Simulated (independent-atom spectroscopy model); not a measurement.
# X-ray reflectivity of C / Si

Simulated: specular X-ray reflectivity by Parratt recursion with Névot-Croce roughness and Henke factors; no beam divergence or background; θ is the grazing angle of incidence, not 2θ. Photon energy 17479.3 eV; layers from the top.

```tsv
layer	density (g/cm³)	thickness (nm)	roughness of its top (nm)
C	2.03	4.02	0.3
Si	2.33	substrate	0.59
```

```
θ (°)  log₁₀ R
  0.1    -0.02
 0.15    -1.75
  0.2    -2.47
 0.25    -2.98
  0.3    -3.31
 0.35    -3.54
  0.4    -3.72
 0.45    -3.89
  0.5    -4.07
 0.55    -4.27
  0.6    -4.48
 0.65    -4.69
  0.7    -4.89
 0.75    -5.06
  0.8    -5.19
 0.85    -5.30
  0.9    -5.40
 0.95    -5.50
    1    -5.62
 1.05    -5.75
  1.1    -5.89
 1.15    -6.02
  1.2    -6.16
 1.25    -6.28
  1.3    -6.39
 1.35    -6.50
  1.4    -6.60
 1.45    -6.71
  1.5    -6.82
 1.55    -6.94
  1.6    -7.06
 1.65    -7.17
  1.7    -7.29
 1.75    -7.41
  1.8    -7.52
 1.85    -7.64
  1.9    -7.75
 1.95    -7.87
    2    -7.98
 2.05    -8.10
  2.1    -8.22
 2.15    -8.34
  2.2    -8.47
 2.25    -8.59
  2.3    -8.71
 2.35    -8.83
  2.4    -8.96
```

The reflectivity stays below one half from 0.15° on. Away from its ends the grid shows no minima deeper than 0.02 in log₁₀ R, and log₁₀ R is -9.0 at 2.4°.
